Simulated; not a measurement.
An input:

Input:
```yaml
crystal:
  lattice:
    - [0.0, 2.6996067729, 2.6996067729]
    - [2.6996067729, 0.0, 2.6996067729]
    - [2.6996067729, 2.6996067729, 0.0]
  atoms:
    - { symbol: As, position: [0.0, 0.0, 0.0] }
    - { symbol: Ga, position: [0.5, 0.5, 0.5] }
kpoints:
  mp_grid: { grid: [13, 13, 13] }
basis: { xc_grid: 2 }
hamiltonian:
  xc: pbe
  pseudopotentials: { paw: { folder: ./paw }, kind: paw }
scf:
  occupations: { method: gaussian, width: 0.05 }
relax:
  f_tol: 0.01
  max_steps: 60
  cell: { stress_tol: 0.015 }
output: { eigenvalues: true }
```

### Question
How many symmetry operations and irreducible k-points will the run report?

### Answer
48 operations, 84 of 2197 k-points.

### Question
With a cutoff of 420 eV, how many plane waves at Γ?

### Answer
749.

It took around 21 core-seconds (rough) on shared server cores.

Space group Fm-3m (rock salt). The start of the workflow was typed in or built on a structure type; neither database checked (COD, Materials Project) lists it. It is not the phase usual at ambient conditions (space group No. 216). Symmetry was held in the PBE relaxation; whether a distortion lowers the energy is not shown.

Potentials: the earlier of the program's two PAW sets.

The program is a plane-wave DFT code.
